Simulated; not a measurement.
## How far is this BaH4 from the hull?

These are results of an electronic-structure code, DFT PBE, scalar-relativistic, plane waves, PAW, not measurements. Settings: cutoff 420 eV, Γ-centred meshes spaced at most about 0.3 Å⁻¹ (2π included), Gaussian smearing. No spin polarisation.

Energies over the elements count from the elements' standard structures at the same level (H₂ as a molecule), with no fitted energy shifts.

All energies are static (0 K, no zero-point motion). With hydrogen, zero-point motion can shift formation energies by some tens of meV/atom.

The competitors are the elements and 1 reference phase of this chemical system (from databases or known types: BaH2), relaxed at the same level; other known phases may be missing.

The candidate was reached from: a relaxed cell, shaken at random and relaxed again.

```
CELL_PARAMETERS angstrom
2.29082 1.32260 3.53625
-2.29082 1.32260 3.53625
0.00000 -2.64521 3.53625
ATOMIC_POSITIONS crystal
Ba 0.00000 0.00000 0.00000
H 0.74087 0.74087 0.74087
H 0.25913 0.25913 0.25913
H 0.46369 0.46369 0.46369
H 0.53631 0.53631 0.53631
```

**Question.** Where does it stand against these competitors?

**Answer.** Not stable. Its formation energy is -0.283 eV/atom. The lowest competing mixture at this composition is this:

```csv
phase,space group,source,share of atoms,ΔE_f (eV/atom)
H₂ gas,-,element,0.4000,0.000
BaH2,Pnma (No. 62),Materials Project,0.6000,-0.511
```

The mixture lies at -0.307 eV/atom, and the candidate lies 24 meV/atom above it. The candidate matches no cell in the subsets of the Crystallography Open Database and the Materials Project at hand. At finite temperature the entropy of the gas favours decomposition further. Checks: phonons real on a 2×2×2 q mesh, imaginary between its points (to 12i cm⁻¹, which can come from the interpolation). It holds H–H pairs as short as in free H₂ molecules (shortest 0.77 Å).
